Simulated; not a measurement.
Unnamed-code input:

Unnamed-code input:
```yaml
crystal:
  lattice:
    - [1.7849853899, 1.0305617954, 6.0216793022]
    - [-1.7849853899, 1.0305617954, 6.0216793022]
    - [0.0, -2.0611235908, 6.0216793022]
  atoms:
    - { symbol: B, position: [0.0056434166, 0.0056434166, 0.0056434166] }
    - { symbol: As, position: [0.8885034016, 0.8885034016, 0.8885034016] }
    - { symbol: Si, position: [0.4929920944, 0.4929920944, 0.4929920944] }
    - { symbol: Si, position: [0.3628280874, 0.3628280874, 0.3628280874] }
kpoints:
  mp_grid: { grid: [13, 13, 13] }
hamiltonian:
  xc: r2scan
  pseudopotentials: { paw: { folder: ./paw }, kind: paw }
scf:
  occupations: { method: gaussian, width: 0.05 }
relax:
  f_tol: 0.002
  max_steps: 60
  cell: { stress_tol: 0.015 }
output: { eigenvalues: true }
```

Output (shortened):

```
Relaxation: its limit of steps is 60 (relax.max_steps)
basis.fft_grid_basis auto: the FFT boxes are laid along the combinations [[1, 0, -1], [0, 1, -1], [0, 0, 1]] of the cell's own vectors, 3.570, 3.570 and 6.365 …
Pseudopotentials: kind: paw
Pseudopotential: B, paw, valence charge 3
Pseudopotential: As, paw, valence charge 15
Pseudopotential: Si, paw, valence charge 4
Functional definition: r2SCAN
Crystal: 4 atoms, lattice volume = 66.463 Å³
Basis set: ecut = 500 eV, 1737 PW (Γ), FFT grids on a1−a3, a2−a3, a3, exchange–correlation on 108×108×192 points (64 copies of the dense FFT grid, shifted against one another)
Bands: 17, of which v1, the nominal top of the filled ones, is band 13 counted from 1 (12 counted from 0)
Symmetry: 6 space group operations
Space group: R3m (ITA 160), of the structure as read, at distance tolerance 4.1e-5 Å
k-points: 231 of 2197 (time reversal used)
PAW frozen core: B, regenerated for the run's functional
PAW frozen core: As, regenerated for the run's functional
PAW frozen core: Si, regenerated for the run's functional
Initial density: superposition of atomic densities (chi_scale 0.1, normalization cell, long waves kept (reshape's long-wave potential 0.06 eV rms))
Initial wavefunctions: pseudopotential atomic-orbital guess
Eigensolver: davidson
Functional: x = r2scan, c = r2scan; τ floored in thin density (d = 2e-4 eV/Å³)
all-band conjugate gradients solve this SCF's bands
SCF 1 converged in 9 iterations: F = -6298.860180 eV  dr2 = 2.95e-8
relax step   1: F+E_penalty+E_count = -6298.86018021 eV  Δ(F+E_penalty+E_count) = +0.000e0 eV  max|allowed force component| = 1.478e-2 eV/Å  Δτ_max = 0.0000 Å  P = +0.020 GPa  Ω = 66.463 Å³  (9 SCF iters, dr2 threshold 1.00e-7 eV, accepted)
density extrapolation: transplant  |δρ|_rms = 4.800e-2 e/Å³  SAD shift = 4.740e-4 e/Å³
Crystal: 4 atoms, lattice volume = 66.473 Å³
Initial density: handed on by an earlier stage of this run
Initial wavefunctions: those handed on with the density
SCF 2 converged in 5 iterations: F = -6298.860185 eV  dr2 = 5.23e-9
relax step   2: F+E_penalty+E_count = -6298.86018470 eV  Δ(F+E_penalty+E_count) = -4.496e-6 eV  max|allowed force component| = 6.458e-3 eV/Å  Δτ_max = 0.0009 Å  P = +0.008 GPa  Ω = 66.473 Å³  energy of the carried Pulay correction = -1.275e-6 eV  (5 SCF …
density extrapolation: transplant  |δρ|_rms = 4.800e-2 e/Å³  SAD shift = 5.244e-4 e/Å³
Crystal: 4 atoms, lattice volume = 66.477 Å³
SCF 3 converged in 4 iterations: F = -6298.860189 eV  dr2 = 3.48e-9
relax step   3: F+E_penalty+E_count = -6298.86018924 eV  Δ(F+E_penalty+E_count) = -4.534e-6 eV  max|allowed force component| = 1.913e-3 eV/Å  Δτ_max = 0.0004 Å  P = +0.000 GPa  Ω = 66.477 Å³  energy of the carried Pulay correction = -1.764e-6 eV  (4 SCF …
Crystal: 4 atoms, lattice volume = 66.477 Å³
Initial wavefunctions: pseudopotential atomic-orbital guess (no wavefunctions were taken with the density)
SCF 4 converged in 6 iterations: F = -6298.860191 eV  dr2 = 1.42e-12
relax step   4: F+E_penalty+E_count = -6298.86019079 eV  Δ(F+E_penalty+E_count) = -1.553e-6 eV  max|allowed force component| = 1.911e-3 eV/Å  Δτ_max = 0.0000 Å  P = +0.000 GPa  Ω = 66.477 Å³  stress off target by 4.36e-4 GPa  SCF on the basis re-selected at …
SCF converged after 6 iterations
Free energy (F): -6298.860191 eV
Harris-Foulkes:  -6298.860191 eV  (|F-HF|=2.73e-12)
Internal energy: -6298.859993 eV  (E = F + TS)
E sigma→0 (E₀):  -6298.860092 eV
Entropy (-TS):   -0.000197 eV (-0.049 meV/atom)
Fermi energy:    8.531266 eV
--- Per-component energies (eV) ---
  E_band       = -253.732790
  E_kinetic    = 226.902513
  E_local      = -2634.352043  (includes V_loc(G=0)·N_el)
  E_nonlocal   = -340.450955
  E_hartree    = 1417.928867
  E_xc         = -203.572905
  E_vxc        = -221.742372  (∫ρ·V_xc dr)
  E_paw        = -3141.297176  (= ΣΔE_a)
  E_vpaw       = -129.949543  (= ΣTr[D̂ρ^β])
  E_aug_tail   = 0.000048  (compensation charges beyond the density's cutoff)
  E_vtau       = 10.001867  (kinetic-family band-sum trace: ∫τ·v_τ [+ j·A + Jᵃ·Aᵃ] dr)
  E_ewald      = -1622.389639
  E_core_change = -1.628703  (= ΣΔE_core)
  E_smearing   = -0.000197  (= −TS)
  E_closure    = 0.000000  (closes the sum)
  Σ components = -6298.860191   (vs F -6298.860191, Δ=0.00e0)
--- Forces (eV/Å), atoms counted from 1 ---
  atom   1  B      0.00000000     0.00000000    -0.00191017
  atom   2  As     0.00000000     0.00000000     0.00168565
  atom   3  Si     0.00000000     0.00000000     0.00044923
  atom   4  Si     0.00000000     0.00000000    -0.00022136
  max |Σ_I F_I| component: 3.35e-6 eV/Å
--- Stress (GPa, compression-positive) ---
        0.000436       0.000000       0.000000
        0.000000       0.000436       0.000000
        0.000000       0.000000       0.000376
  P = ⅓ Tr σ = 0.0004 GPa (0.004 kbar)
  The stress holds the Pulay correction. Without it, at fixed plane waves, as pw.x and ABINIT print it: P = -0.0198 GPa
  The stress includes an estimate of the error left by incomplete SCF convergence (largest component  0.0000 GPa …
--- Band table (eV; the first three rows and the last of 231) ---
  k-point 0: bands = ["-28.7951", "-28.7951", "-28.7571", "-28.7562", "-28.7562", "-7.0001", "-2.4405", "-0.4977", "6.4267", "6.4267", "8.0501", "8.5748", "8.5748", "10.2446", "10.8575", "11.0854", "11.0854"]
  k-point 1: bands = ["-28.7951", "-28.7947", "-28.7569", "-28.7563", "-28.7562", "-6.9187", "-2.3748", "-0.4242", "5.7648", "6.2791", "7.8550", "8.0234", "8.3210", "10.6130", "10.8671", "11.3753", "11.4337"]
  k-point 2: bands = ["-28.7952", "-28.7937", "-28.7568", "-28.7562", "-28.7562", "-6.6774", "-2.1818", "-0.2206", "4.4677", "5.9206", "6.7510", "7.4936", "7.8040", "10.4578", "11.1025", "12.0966", "12.1919"]
  k-point 230: bands = ["-28.7951", "-28.7947", "-28.7569", "-28.7563", "-28.7562", "-6.7614", "-3.5355", "2.9892", "3.4803", "5.9093", "6.3452", "7.6608", "8.0329", "11.0044", "11.5366", "11.9265", "12.4043"]
  band table: 17 of 17 bands, residual norms ≤ 1.0e-3 eV
--- Relaxed structure (3 steps of the walk, 3 accepted, 1 SCFs on fresh bases) ---
  F+E_penalty+E_count = -6298.86019079 eV   max|allowed force component| = 1.911e-3 eV/Å   (the final SCF, on the basis selected at the relaxed cell)
to start a new deck from the relaxed geometry:
  cell:  # Å, volume = 66.4766 Å³
    - [1.7852107544463047, 1.0306919096397893, 6.021427227036821]
    - [-1.7852107544463047, 1.0306919096397893, 6.021427227036821]
    - [0.0, -2.0613838192795786, 6.021427227036821]
  atoms:
    - { symbol: B, position: [0.005636823557174567, 0.005636823557174567, 0.005636823557174567] }
    - { symbol: As, position: [0.8885092327152847, 0.8885092327152847, 0.8885092327152847] }
    - { symbol: Si, position: [0.4930276682631461, 0.4930276682631461, 0.4930276682631461] }
    - { symbol: Si, position: [0.3627932754643944, 0.3627932754643944, 0.3627932754643944] }
```

Cost: roughly 5 core-minutes on shared cores.

The start of the workflow was typed in or built on a structure type; neither database checked (COD, Materials Project) lists it. Whether it is the stable phase at ambient conditions was not checked. Symmetry was held in the r²SCAN relaxation; whether a distortion lowers the energy is not shown. Spin–orbit coupling is left out wherever it is not named.

Potentials: the earlier of the program's two PAW sets. The files were generated under PBE; for other functionals the program regenerates the frozen cores, and for LDA and PBEsol the local potential too.

The unnamed code is a plane-wave DFT program.
